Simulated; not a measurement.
Input deck for the program, then the block of the output on the nuclei.

The cell is a Materials Project structure (computed, not necessarily an observed phase).

```yaml
crystal:
  lattice:
    - [5.5832596, 0.0, 0.0]
    - [0.0, 7.70171572, 0.0]
    - [0.0, 0.0, 5.35051557]
  atoms:
    - { symbol: Na, position: [0.93754469, 0.75, 0.01888281] }
    - { symbol: Na, position: [0.56245531, 0.25, 0.51888281] }
    - { symbol: Na, position: [0.43754469, 0.75, 0.48111719] }
    - { symbol: Na, position: [0.06245531, 0.25, 0.98111719] }
    - { symbol: Zn, position: [0.0, 0.5, 0.5] }
    - { symbol: Zn, position: [0.5, 0.5, 0.0] }
    - { symbol: Zn, position: [0.5, 0.0, 0.0] }
    - { symbol: Zn, position: [0.0, 0.0, 0.5] }
    - { symbol: F, position: [0.30140205, 0.44189527, 0.69411441] }
    - { symbol: F, position: [0.19859795, 0.55810473, 0.19411441] }
    - { symbol: F, position: [0.80140205, 0.05810473, 0.80588559] }
    - { symbol: F, position: [0.69859795, 0.94189527, 0.30588559] }
    - { symbol: F, position: [0.69859795, 0.55810473, 0.30588559] }
    - { symbol: F, position: [0.80140205, 0.44189527, 0.80588559] }
    - { symbol: F, position: [0.19859795, 0.94189527, 0.19411441] }
    - { symbol: F, position: [0.30140205, 0.05810473, 0.69411441] }
    - { symbol: F, position: [0.45928356, 0.25, 0.1113699] }
    - { symbol: F, position: [0.04071644, 0.75, 0.6113699] }
    - { symbol: F, position: [0.95928356, 0.25, 0.3886301] }
    - { symbol: F, position: [0.54071644, 0.75, 0.8886301] }
kpoints:
  mp_grid: { grid: [4, 3, 4] }
scf:
  occupations: { method: fermi_dirac, width: 0.02 }
hamiltonian:
  xc: r2scan
  pseudopotentials: { kind: paw }
output:
  forces: true
  stress: true
  populations: true
  efg:
    quadrupole_moments_barn: { Na: 0.104, Zn: 0.122 }
    contact_densities: true
```

```sh
dft run input.yaml --threads 1 --pin off --max-ram 2560MiB --backend cpu --events-out ev --progress --plain --runs-dir out
```

Of the output, the block on the nuclei alone is shown; the set-up, the SCF iterations, energies, forces and stress are cut. One atom of each set with nearly equal values is shown.

```
--- PAW observables at the nuclei: V_zz in 10²¹ V/m², potentials from the cell's mean, atoms counted from 1 ---
  atom   1  Na V_zz =    -0.662351   η = 0.5428   by run symmetry: allowed   C_q = -1.6656 MHz
            electrostatic potential = -979.534487 V   contact ρ = 5892.424368 e/Å³
  atom   5  Zn V_zz =    +0.438356   η = 0.9505   by run symmetry: allowed   C_q = +1.2931 MHz
            electrostatic potential = -3942.160447 V   contact ρ = 166419.222506 e/Å³
  atom   9  F  V_zz =    +7.990816   η = 0.0964   by run symmetry: allowed
            electrostatic potential = -737.115185 V   contact ρ = 3119.922928 e/Å³
  atom  17  F  V_zz =    +7.868723   η = 0.2067   by run symmetry: allowed
            electrostatic potential = -737.121836 V   contact ρ = 3119.867931 e/Å³
```

The run took 91 s of wall time (91 s of CPU time) and 1.1 GiB at its peak, on 1 thread of Arm Neoverse V1 (aarch64; 8 cores open to the job, memory cap 2.5 GiB, no GPU), a shared host with a load of 0.3 a core.

